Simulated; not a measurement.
SnBi in space group I-4m2 (No. 119; Sn on 2a, Bi on 2d) at seven volumes, LDA in a plane-wave PAW code, shape and atoms relaxed at each. One row is withheld.

| V (Å³/atom) | P (GPa) |
|---|---|
| 26.571 | 6.79 |
| 27.447 | 4.14 |
| 28.323 | 1.90 |
| 29.199 | 0.02 |
| 30.075 | -1.56 |
| 30.951 | ? |
| 31.827 | -4.02 |

**Question.** Fit the shown pressures and predict the withheld one.

**Answer.** Third-order Birch–Murnaghan: P = (3/2)B₀(x^(7/2) − x^(5/2))[1 + (3/4)(B′ − 4)(x − 1)] with x = (V₀/V)^(2/3). Least squares on the six rows gives V₀ = 29.210 Å³/atom, B₀ = 57.33 GPa, B′ = 4.71. At V = 30.951, x = 0.9621 and P = -2.90 GPa. The run itself gave -2.90 GPa.

The workflow started from a Materials Project entry (that database holds measured and hypothetical structures alike); the Crystallography Open Database copy checked does not list it. With Sn and Bi taken as one species the cell has the higher symmetry I4_1/amd, so it may be an ordered model of a mixed-site phase. Its standing as an ambient phase is unchecked. The LDA relaxation kept the symmetry of its start; its stability against distortions is not shown here. Scalar-relativistic: spin–orbit coupling is off unless named, which matters more the heavier the elements.

Potentials: the later of the program's two PAW sets.
